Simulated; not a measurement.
A run. Input:

Input:
```yaml
crystal:
  lattice:
    - [1.5457, -4.7474, 0.0]
    - [1.5457, 4.7474, 0.0]
    - [0.0, 0.0, 3.8958]
  atoms:
    - { symbol: Ti, position: [0.86101, 0.13899, 0.75], spin: 0.0 }
    - { symbol: Ti, position: [0.13899, 0.86101, 0.25], spin: 0.0 }
    - { symbol: Ni, position: [0.58425, 0.41575, 0.75], spin: 2.0 }
    - { symbol: Ni, position: [0.41575, 0.58425, 0.25], spin: 2.0 }
kpoints:
  mp_grid: { grid: [11, 11, 9] }
hamiltonian:
  xc: r2scan
  pseudopotentials: { paw: { folder: ./paw }, kind: paw }
magnetization: { spin_polarized: true }
scf:
  occupations: { method: gaussian, width: 0.1 }
relax:
  f_tol: 0.02
  max_steps: 150
  cell: {}
output: { eigenvalues: true, populations: true }
```

Output (shortened):

```
Pseudopotential: Ti, paw, valence charge 12
Pseudopotential: Ni, paw, valence charge 18
Functional definition: r2SCAN
Crystal: 4 atoms, lattice volume = 57.175 Å³
Basis set: ecut = 500 eV, 1435 PW (Γ), exchange–correlation on 160×160×120 points (64 copies of the dense FFT grid, shifted against one another)
Bands: 39, of which v1, the nominal top of the filled ones, is band 30 counted from 1 (29 counted from 0)
Symmetry: 8 space group operations
Space group: Cmcm (ITA 63), of the structure as read, at distance tolerance 3.9e-5 Å
k-points: 180 of 1089
Starting moments: Σ|m| = 4 μB on 2 of 4 sites
Mixer restart at iter 1: flushing history
spin=Collinear: Kerker preconditioning applied to the charge; magnetization (m = ρ↑ − ρ↓) channel mixes plain (no charge-response kernel on spin).
Mixer restart at iter 6: flushing history
WARN: the starting moments were not kept: the SCF closed with an absolute magnetisation of 1.0e-5 μB, where they sum to 4 μB in size (2 sites) …
SCF 1 converged in 26 iterations: F = -16700.853270 eV  dr2 = 1.33e-10
relax step   1: F+E_penalty+E_count = -16700.85326988 eV  Δ(F+E_penalty+E_count) = +0.000e0 eV  max|allowed force component| = 1.755e-1 eV/Å  Δτ_max = 0.0000 Å  P = -6.963 GPa  Ω = 57.175 Å³  (26 SCF iters, dr2 threshold 1.00e-7 eV, accepted)
Crystal: 4 atoms, lattice volume = 53.917 Å³
Basis set: ecut = 500 eV, 1375 PW (Γ), exchange–correlation on 160×160×120 points (64 copies of the dense FFT grid, shifted against one another)
Starting moments: Σ|m| = 4 μB on 2 of 4 sites; this step starts from the density that it was given
spin=Collinear: Kerker preconditioning applied to the charge; magnetization (m = ρ↑ − ρ↓) channel mixes plain (no charge-response kernel on spin).
the starting moments were not kept: the SCF closed with an absolute magnetisation of 2.0e-5 μB, where they sum to 4 μB in size (2 sites) …
SCF 2 converged in 15 iterations: F = -16700.960094 eV  dr2 = 3.03e-8
relax step   2: F+E_penalty+E_count = -16700.96009366 eV  Δ(F+E_penalty+E_count) = -1.068e-1 eV  max|allowed force component| = 2.070e-1 eV/Å  Δτ_max = 0.0496 Å  P = +0.895 GPa  Ω = 53.917 Å³  energy of the carried Pulay correction = +2.507e-3 eV  (15 SCF …
Crystal: 4 atoms, lattice volume = 53.942 Å³
Basis set: ecut = 500 eV, 1383 PW (Γ), exchange–correlation on 160×160×120 points (64 copies of the dense FFT grid, shifted against one another)
the starting moments were not kept: the SCF closed with an absolute magnetisation of 1.5e-5 μB, where they sum to 4 μB in size (2 sites) …
SCF 3 converged in 12 iterations: F = -16700.971549 eV  dr2 = 1.70e-7
relax step   3: F+E_penalty+E_count = -16700.97154897 eV  Δ(F+E_penalty+E_count) = -1.146e-2 eV  max|allowed force component| = 2.961e-2 eV/Å  Δτ_max = 0.0170 Å  P = +0.705 GPa  Ω = 53.942 Å³  energy of the carried Pulay correction = +2.487e-3 eV  (12 SCF …
Crystal: 4 atoms, lattice volume = 54.076 Å³
Basis set: ecut = 500 eV, 1387 PW (Γ), exchange–correlation on 160×160×120 points (64 copies of the dense FFT grid, shifted against one another)
the starting moments were not kept: the SCF closed with an absolute magnetisation of 7.4e-6 μB, where they sum to 4 μB in size (2 sites) …
SCF 4 converged in 12 iterations: F = -16700.973424 eV  dr2 = 1.30e-7
relax step   4: F+E_penalty+E_count = -16700.97342373 eV  Δ(F+E_penalty+E_count) = -1.875e-3 eV  max|allowed force component| = 1.786e-2 eV/Å  Δτ_max = 0.0045 Å  P = +0.155 GPa  Ω = 54.076 Å³  energy of the carried Pulay correction = +2.381e-3 eV  (12 SCF …
Crystal: 4 atoms, lattice volume = 54.117 Å³
the starting moments were not kept: the SCF closed with an absolute magnetisation of 1.4e-5 μB, where they sum to 4 μB in size (2 sites) …
SCF 5 converged in 10 iterations: F = -16700.973694 eV  dr2 = 2.67e-7
relax step   5: F+E_penalty+E_count = -16700.97369380 eV  Δ(F+E_penalty+E_count) = -2.701e-4 eV  max|allowed force component| = 3.861e-3 eV/Å  Δτ_max = 0.0015 Å  P = -0.005 GPa  Ω = 54.117 Å³  energy of the carried Pulay correction = +2.348e-3 eV  (10 SCF …
Crystal: 4 atoms, lattice volume = 54.100 Å³
Basis set: ecut = 500 eV, 1395 PW (Γ), exchange–correlation on 160×160×120 points (64 copies of the dense FFT grid, shifted against one another)
the starting moments were not kept: the SCF closed with an absolute magnetisation of 1.9e-5 μB, where they sum to 4 μB in size (2 sites) …
SCF 6 converged in 9 iterations: F = -16700.973772 eV  dr2 = 1.20e-8
relax step   6: F+E_penalty+E_count = -16700.97377241 eV  Δ(F+E_penalty+E_count) = -7.861e-5 eV  max|allowed force component| = 6.910e-3 eV/Å  Δτ_max = 0.0008 Å  P = +0.045 GPa  Ω = 54.100 Å³  energy of the carried Pulay correction = +2.362e-3 eV  (9 SCF …
Crystal: 4 atoms, lattice volume = 54.109 Å³
Basis set: ecut = 500 eV, 1403 PW (Γ), exchange–correlation on 160×160×120 points (64 copies of the dense FFT grid, shifted against one another)
the starting moments were not kept: the SCF closed with an absolute magnetisation of 1.9e-6 μB, where they sum to 4 μB in size (2 sites) …
SCF 7 converged in 11 iterations: F = -16700.973782 eV  dr2 = 4.54e-9
relax step   7: F+E_penalty+E_count = -16700.97378187 eV  Δ(F+E_penalty+E_count) = -9.451e-6 eV  max|allowed force component| = 4.698e-4 eV/Å  Δτ_max = 0.0007 Å  P = -0.004 GPa  Ω = 54.109 Å³  energy of the carried Pulay correction = +2.355e-3 eV  (11 SCF …
Crystal: 4 atoms, lattice volume = 54.109 Å³
Basis set: ecut = 500 eV, 1403 PW (Γ), exchange–correlation on 144×144×120 points (64 copies of the dense FFT grid, shifted against one another)
the starting moments were not kept: the SCF closed with an absolute magnetisation of 1.6e-8 μB, where they sum to 4 μB in size (2 sites) …
SCF 8 converged in 14 iterations: F = -16700.971973 eV  dr2 = 2.68e-12
relax step   8: F+E_penalty+E_count = -16700.97197334 eV  Δ(F+E_penalty+E_count) = +1.809e-3 eV  max|allowed force component| = 4.635e-4 eV/Å  Δτ_max = 0.0000 Å  P = -0.029 GPa  Ω = 54.109 Å³  stress off target by 5.62e-2 GPa  SCF on the basis re-selected at …
Crystal: 4 atoms, lattice volume = 54.095 Å³
the starting moments were not kept: the SCF closed with an absolute magnetisation of 8.7e-6 μB, where they sum to 4 μB in size (2 sites) …
SCF 9 converged in 10 iterations: F = -16700.971987 eV  dr2 = 5.76e-9
relax step   9: F+E_penalty+E_count = -16700.97198747 eV  Δ(F+E_penalty+E_count) = -1.413e-5 eV  max|allowed force component| = 1.611e-3 eV/Å  Δτ_max = 0.0002 Å  P = +0.009 GPa  Ω = 54.095 Å³  energy of the carried Pulay correction = +1.063e-5 eV  (10 SCF …
Crystal: 4 atoms, lattice volume = 54.095 Å³
the starting moments were not kept: the SCF closed with an absolute magnetisation of 2.8e-8 μB, where they sum to 4 μB in size (2 sites) …
SCF 10 converged in 11 iterations: F = -16700.971977 eV  dr2 = 2.26e-11
relax step  10: F+E_penalty+E_count = -16700.97197703 eV  Δ(F+E_penalty+E_count) = +1.044e-5 eV  max|allowed force component| = 1.623e-3 eV/Å  Δτ_max = 0.0000 Å  P = +0.009 GPa  Ω = 54.095 Å³  stress off target by 8.95e-3 GPa  SCF on the basis re-selected at …
the relaxation's final electronic state is not compared with the one that a single-point calculation of its input finds at the relaxed geometry …
SCF converged after 11 iterations
Stability not checked (another_mixer)
Magnetization: 0.0000 μB (30.0000 up, 30.0000 down)
Absolute magnetization: 0.0000 μB (∫|ρ↑−ρ↓|, with the PAW one-centre terms)
Spin contamination: 0.0000 ħ² per cell (⟨S²⟩ above its minimum at these occupations)
Per-site moments (μB) at R_I (Å): [(-2.7377024126234967e-9, 1.0388459053274413), (-2.7377022953295535e-9, 1.0388459053274413), (3.777683877782673e-9, 1.0388459053274413), (3.777683819294835e-9, 1.0388459053274413)]
Free energy (F): -16700.971977 eV
Harris-Foulkes:  -16700.971977 eV  (|F-HF|=2.18e-11)
Internal energy: -16700.964154 eV  (E = F + TS)
E sigma→0 (E₀):  -16700.968066 eV
Entropy (-TS):   -0.007823 eV (-1.956 meV/atom)
Fermi energy:    15.900366 eV
--- Per-component energies (eV) ---
  E_band       = -998.181780
  E_kinetic    = 1244.220801
  E_local      = -8227.289768  (includes V_loc(G=0)·N_el)
  E_nonlocal   = -112.250535
  E_hartree    = 4158.191270
  E_xc         = -444.256046
  E_vxc        = -647.104604  (∫ρ·V_xc dr)
  E_paw        = -5437.890965  (= ΣΔE_a)
  E_vpaw       = -1615.381504  (= ΣTr[D̂ρ^β])
  E_aug_tail   = 0.000915  (compensation charges beyond the density's cutoff)
  E_vtau       = 43.240833  (kinetic-family band-sum trace: ∫τ·v_τ [+ j·A + Jᵃ·Aᵃ] dr)
  E_ewald      = -7880.582780
  E_core_change = -1.107048  (= ΣΔE_core)
  E_smearing   = -0.007823  (= −TS)
  E_closure    =  0.000000  (closes the sum)
  Σ components = -16700.971977   (vs F -16700.971977, Δ=0.00e0)
--- Forces (eV/Å), atoms counted from 1 ---
  atom   1  Ti     0.00000000     0.00131427     0.00000000
  atom   2  Ti     0.00000000    -0.00131427     0.00000000
  atom   3  Ni     0.00000000    -0.00162340     0.00000000
  atom   4  Ni     0.00000000     0.00162340     0.00000000
  max |Σ_I F_I| component: 0.00e0 eV/Å
--- Stress (GPa, compression-positive) ---
        0.008672       0.000000       0.000000
        0.000000       0.008949       0.000000
        0.000000       0.000000       0.007938
  P = ⅓ Tr σ = 0.0085 GPa (0.085 kbar)
--- Band table (eV; the first three rows and the last of 360) ---
  k-point 0 ↑: bands = ["-91.4115", "-91.4033", "-50.3725", "-50.3193", "-50.2971", "-50.2656", "-50.2442", "-50.2356", "-43.5398", "-43.5033", "-18.7963", "-18.7588", "-18.6642", "-18.5862", "-18.5704", "-18.5374", "7.7242", "11.5917", "11.8665", "12.0715", …
  k-point 1 ↑: bands = ["-91.4112", "-91.4035", "-50.3718", "-50.3237", "-50.2935", "-50.2658", "-50.2439", "-50.2359", "-43.5383", "-43.5041", "-18.7959", "-18.7551", "-18.6692", "-18.5903", "-18.5696", "-18.5386", "7.8666", "11.5704", "11.7589", "12.2954", …
  k-point 2 ↑: bands = ["-91.4105", "-91.4042", "-50.3695", "-50.3326", "-50.2868", "-50.2666", "-50.2432", "-50.2366", "-43.5343", "-43.5063", "-18.7938", "-18.7469", "-18.6804", "-18.6022", "-18.5673", "-18.5419", "8.2828", "11.4648", "11.7396", "12.4183", …
  k-point 179 ↓: bands = ["-91.4081", "-91.4067", "-50.3600", "-50.3523", "-50.2746", "-50.2709", "-50.2406", "-50.2391", "-43.5191", "-43.5159", "-18.8225", "-18.8148", "-18.6125", "-18.6086", "-18.5592", "-18.5512", "10.7521", "11.2376", "11.8739", …
--- Relaxed structure (8 steps of the walk, 8 accepted, 2 SCFs on fresh bases) ---
  F+E_penalty+E_count = -16700.97197703 eV   max|allowed force component| = 1.623e-3 eV/Å   (the final SCF, on the basis selected at the relaxed cell)
  cell:  # Å, volume = 54.0954 Å³
    - [1.4522198157921504, -4.6857635976469, 0.0]
    - [1.4522198157921504, 4.6857635976469, 0.0]
    - [0.0, 0.0, 3.9748194741377016]
  atoms:
    - { symbol: Ti, position: [0.857832653359794, 0.14216734664020608, 0.7500000000000001] }
    - { symbol: Ti, position: [0.14216734664020608, 0.857832653359794, 0.25] }
    - { symbol: Ni, position: [0.5853348212179372, 0.4146651787820627, 0.7500000000000001] }
    - { symbol: Ni, position: [0.4146651787820627, 0.5853348212179372, 0.25] }
--- Löwdin populations: 4 sites ---
  site symbol       q [e]    m [muB]
     0     Ti     11.7869     0.0000
     1     Ti     11.7869     0.0000
     2     Ni     17.8319     0.0000
     3     Ni     17.8319     0.0000
  spilling = 0.012706 (of n_electrons = 60.000000)
```

Cost: roughly 14 core-minutes on shared cores.

The start of the workflow was typed in or built on a structure type; neither database checked (COD, Materials Project) lists it. COD files the formula under space group No. 11, 147, so this cell is another polymorph or a model. Its standing as an ambient phase is unchecked. The r²SCAN relaxation kept the symmetry of its start; whether a distortion lowers the energy is not shown. The workflow began spin-polarised and lost its moments.

Potentials: the earlier of the program's two PAW sets. The files were generated under PBE; for other functionals the program regenerates the frozen cores, and for LDA and PBEsol the local potential too.

The program is a plane-wave DFT code.
